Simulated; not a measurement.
Mo₂Cl₂N:
```xyz
5
Lattice="2.9850 0.0000 0.0000 -1.4925 2.5851 0.0000 0.0000 0.0000 39.0000" Properties=species:S:1:pos:R:3 pbc="T T F"
Cl     0.0000     1.7234    16.2994
Mo     1.4925     0.8617    18.1235
N      0.0000     0.0000    19.5000
Mo     0.0000     1.7234    20.8765
Cl     1.4925     0.8617    22.7006
```
Free-standing layer in the xy plane with vacuum along z and no interaction between images.

Relaxed with PBE. Special points in fractions of this cell's reciprocal vectors: Γ (0.000, 0.000, 0.000); M (0.500, 0.000, 0.000); K (0.333, 0.333, 0.000).

**Question.** List the band energies nearest the Fermi level at these points for plane-wave PAW PBE.

**Answer.** In eV from the Fermi level; about four levels below and three above (degenerate sets whole), none deeper than 8.9 eV; points with the same levels are listed once.

```csv
k,below,above
Γ,-1.26 -1.26 -0.52 -0.25 -0.25,0.43 0.43 3.09 3.09
M,-4.14 -4.14 -3.43 -1.71,1.06 1.10 1.72
K,-1.08 -0.38 -0.30 -0.30,0.87 0.87 1.97
```

Space group P-3m1 (M2XT2 MXene (fcc sites)-type). The layer was typed in or built on a layer type; whether it exists free-standing was not checked. Symmetry was held in the PBE relaxation. At this level the flat layer is dynamically unstable (imaginary phonons). The workflow began spin-polarised and lost its moments. Spin–orbit coupling is left out wherever it is not named.

Potentials: the later of the program's two PAW sets.
